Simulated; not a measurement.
Ru: collinear spin orders tried at one geometry (relaxed with r²SCAN+D4), each a single point on a coarse k-mesh and not all checked for lower states; arrows give the direction of each atom's spin.

A (↑ ↓):
```yaml
crystal:
  lattice:
    - [2.55884, 0.00000, 0.00000]
    - [0.00000, 4.43204, 0.00000]
    - [0.00000, 0.00000, 26.00000]
  atoms:
    - { symbol: Ru, position: [0.00000, 0.00000, 0.50000] }
    - { symbol: Ru, position: [0.50000, 0.50000, 0.50000] }
```

B (↑):
```yaml
crystal:
  lattice:
    - [2.55884, 0.00000, 0.00000]
    - [-1.27942, 2.21602, 0.00000]
    - [0.00000, 0.00000, 26.00000]
  atoms:
    - { symbol: Ru, position: [0.00000, 0.00000, 0.50000] }
```

Task: Order them by energy (lowest first) at the level r²SCAN+D4 (plane waves, PAW).

Result: B (0 meV/atom), A (112 meV/atom)

Space group P6/mmm (flat triangular-type). The layer was typed in or built on a layer type; whether it exists free-standing was not checked. It is flat by the symmetry kept. The r²SCAN+D4 relaxation kept the symmetry of its start; whether a distortion lowers the energy is not shown. The runs shown start from the spins given; the last run of the workflow is ferromagnetic, chosen from 2 collinear starts compared on coarse meshes (ties went to the first, and starts can fall back to one state), not a proven ground state. The pairwise dispersion correction was not fitted to metals.

Potentials: the later of the program's two PAW sets.
